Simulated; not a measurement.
A starting guess for Si$_{3}$Ge:

```
CELL_PARAMETERS angstrom
      3.88043     0.00000     0.00000
      0.00000     3.88043     0.00000
      0.00000     0.00000     5.48775
ATOMIC_POSITIONS crystal
  Si 0.50000 0.00000 0.75258
  Si 0.00000 0.00000 0.00000
  Si 0.00000 0.50000 0.24741
  Ge 0.50000 0.50000 0.50000
```

Q: What pressure and largest force component does PBE in a plane-wave PAW code find here?

A: 2.1 GPa and 0.30 eV/Å.

Q: Cell and atoms are relaxed under the start's symmetry. What changes?

A: The volume grows by 2.5 % and the energy changes by -5 meV/atom; space group P-4m2. Structure at the end of this first relaxation, on a coarse k-mesh:
```
CELL_PARAMETERS angstrom
      3.91620     0.00000     0.00000
      0.00000     3.91620     0.00000
      0.00000     0.00000     5.52102
ATOMIC_POSITIONS crystal
  Si 0.50000 0.00000 0.75591
  Si 0.00000 0.00000 0.00000
  Si 0.00000 0.50000 0.24409
  Ge 0.50000 0.50000 0.50000
```

The start of the workflow was typed in or built on a structure type; neither database checked (COD, Materials Project) lists it. Its standing as an ambient phase is unchecked. The cell was relaxed with PBE under the symmetry of its start; its stability against distortions is not shown here.

Potentials: the earlier of the program's two PAW sets.
